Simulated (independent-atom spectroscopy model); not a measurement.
X-ray fluorescence of Nd₂Bi

Material: Nd₂Bi, density 8.535 g/cm³ (from a DFT-relaxed cell). Calculated with the Sherman equation for a thick sample under monochromatic light: primary fluorescence only, ideal detector. Only a fixed set of main lines is modelled (Kα, Kβ; from Sc Lℓ, Lη, Lα, Lβ1-4,6,15, Lγ1-3; from Gd Mα and Mβ, which are rough), and Siegbahn partners within 80 eV are merged at their weighted mean. Lines under 1 keV or 0.3 % are left out.

Conditions: 12 keV photons, incidence 45°, take-off 45° from the surface.

```
energy (keV)  assignment  relative intensity  depth (μm)
       2.422    Bi Mα1,2                 4.3        0.54
       2.525       Bi Mβ                 2.6        0.59
       4.633       Nd Lℓ                 3.1         1.2
       5.146       Nd Lη                 1.5         1.4
       5.228    Nd Lα1,2               100.0         1.5
       5.722      Nd Lβ1                67.4         1.7
       5.723      Nd Lβ4                10.1         1.7
       5.829      Nd Lβ3                15.5         1.8
       5.893      Nd Lβ6                 1.1         1.8
       6.090   Nd Lβ2,15                21.9         2.0
       6.604      Nd Lγ1                10.4         1.6
       6.894    Nd Lγ2,3                 5.0         1.5
```

The depth is the 1/e sampling depth of each line in this geometry.
